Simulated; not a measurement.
With r²SCAN in a plane-wave PAW code, Mn3GeB in the anti-perovskite structure (Pm-3m) relaxes to a = 4.106 Å. Ge has 12 nearest neighbours from 2.90 Å (cuboctahedral); B has 6 nearest neighbours from 2.05 Å (octahedral). Its formation energy from the elements is -0.081 eV/atom, with no fitted shifts.

Electronic character: metallic (no gap). The magnetic state found is ferromagnetic. The net moment is 2.12 μB per atom.

Bader charges are Mn +0.70, Ge -0.79, B -1.32 e.

The start of the workflow was typed in or built on a structure type; neither database checked (COD, Materials Project) lists it. Whether it is the stable phase at ambient conditions was not checked. The cell was relaxed with r²SCAN under the symmetry of its start; its stability against distortions is not shown here. Spin order of the final state: ferromagnetic, chosen from 4 collinear starts compared on coarse meshes (ties went to the first, and starts can fall back to one state), not a proven ground state. Other orbital occupations within this spin state were not tried. For itinerant 3d metals, meta-GGAs of the SCAN family and hybrids are commonly reported to give too large moments. The references are the lowest solids computed at this level, not always the standard phases. The manganese reference at this level is a Cmcm phase, not α-Mn. Spin–orbit coupling is left out wherever it is not named.

Potentials: the earlier of the program's two PAW sets. The files were generated under PBE; for other functionals the program regenerates the frozen cores, and for LDA and PBEsol the local potential too.
